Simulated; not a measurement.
A starting guess for Si2Mo:

```yaml
crystal:
  lattice:
    - [0.00000, 4.05787, 4.19698]
    - [2.35606, 0.00000, 4.19698]
    - [2.35606, 4.05787, 0.00000]
  atoms:
    - { symbol: Si, position: [0.66350, 0.33650, 0.66350] }
    - { symbol: Si, position: [0.33650, 0.66350, 0.33650] }
    - { symbol: Si, position: [0.58650, 0.91350, 0.58650] }
    - { symbol: Si, position: [0.91350, 0.58650, 0.91350] }
    - { symbol: Mo, position: [0.00000, 0.00000, 0.00000] }
    - { symbol: Mo, position: [0.25000, 0.25000, 0.25000] }
```

Question: What pressure does r²SCAN in a plane-wave PAW code find here?

Answer: 0.6 GPa.

Question: Cell and atoms are relaxed under the start's symmetry. What changes?

Answer: The volume shrinks by 0.5 % and the energy changes by -23 meV/atom; space group Fddd. Structure at the end of this first relaxation, on a coarse k-mesh:
```yaml
crystal:
  lattice:
    - [0.00000, 3.99512, 4.36640]
    - [2.28841, 0.00000, 4.36640]
    - [2.28841, 3.99512, 0.00000]
  atoms:
    - { symbol: Si, position: [0.66394, 0.33606, 0.66394] }
    - { symbol: Si, position: [0.33606, 0.66394, 0.33606] }
    - { symbol: Si, position: [0.58606, 0.91394, 0.58606] }
    - { symbol: Si, position: [0.91394, 0.58606, 0.91394] }
    - { symbol: Mo, position: [0.00000, 0.00000, 0.00000] }
    - { symbol: Mo, position: [0.25000, 0.25000, 0.25000] }
```

The start of the workflow was typed in or built on a structure type; neither database checked (COD, Materials Project) lists it. It is not the phase usual at ambient conditions (space group No. 139). Symmetry was held in the r²SCAN relaxation; whether a distortion lowers the energy is not shown. The run is not spin-polarised.

Potentials: the earlier of the program's two PAW sets. The files were generated under PBE; for other functionals the program regenerates the frozen cores, and for LDA and PBEsol the local potential too.
